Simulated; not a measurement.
AlBPd$_{3}$ (cubic perovskite, Pm-3m) under volume change, the unnamed program at the r²SCAN level (PAW), scaled uniformly.

| V (Å³/atom) | E − E(relaxed) (meV/atom) | P (GPa) |
|---|---|---|
| 12.752 | 73.8 | 20.58 |
| 13.173 | (withheld) | (withheld) |
| 13.593 | 7.2 | 5.68 |
| 14.014 | 0.0 | -0.01 |
| 14.434 | 6.5 | -4.78 |
| 14.854 | (withheld) | (withheld) |
| 15.275 | 51.9 | -12.09 |

### Question
Fill in the missing entries.

### Answer

- 14.854, E − E(relaxed) (meV/atom): 24.4
- 14.854, P (GPa): -8.77
- 13.173, E − E(relaxed) (meV/atom): 30.8
- 13.173, P (GPa): 12.48

### Question
What does a third-order Birch–Murnaghan fit give for V₀, B₀ and B′?

### Answer
V₀ = 14.01 Å³/atom, B₀ = 173 GPa, B′ = 4.9.

The start of the workflow was typed in or built on a structure type; neither database checked (COD, Materials Project) lists it. Whether it is the stable phase at ambient conditions was not checked. Symmetry was held in the r²SCAN relaxation; its stability against distortions is not shown here. No spin polarisation was allowed.

Potentials: the earlier of the program's two PAW sets. The files were generated under PBE; for other functionals the program regenerates the frozen cores, and for LDA and PBEsol the local potential too.
